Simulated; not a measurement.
Relaxed-ion elastic tensor of GaP (CsCl type, Pm-3m) in GPa (Voigt order), PBEsol (plane waves, PAW); density 5.29 g/cm³, 15.81 Å³ per atom.

```
77.5  87.0  87.0   0.0   0.0   0.0
87.0  77.5  87.0   0.0   0.0   0.0
87.0  87.0  77.5   0.0   0.0   0.0
 0.0   0.0   0.0  12.3   0.0   0.0
 0.0   0.0   0.0   0.0  12.3   0.0
 0.0   0.0   0.0   0.0   0.0  12.3
```

Question: Is the crystal mechanically stable?

Answer: No: the smallest eigenvalue of C is -9.5 GPa.

The cell is a constructed one: a structure type filled with these elements; neither database checked (COD, Materials Project) lists it. It is not the phase usual at ambient conditions (space group No. 216). The PBEsol relaxation kept the symmetry of its start. At this level the phase is mechanically unstable. As this level gives no gap, shear constants depend on the k-mesh and smearing (Fermi–Dirac, 0.1 eV here). Spin–orbit coupling is left out wherever it is not named.

Potentials: the earlier of the program's two PAW sets. The files were generated under PBE; for other functionals the program regenerates the frozen cores, and for LDA and PBEsol the local potential too.
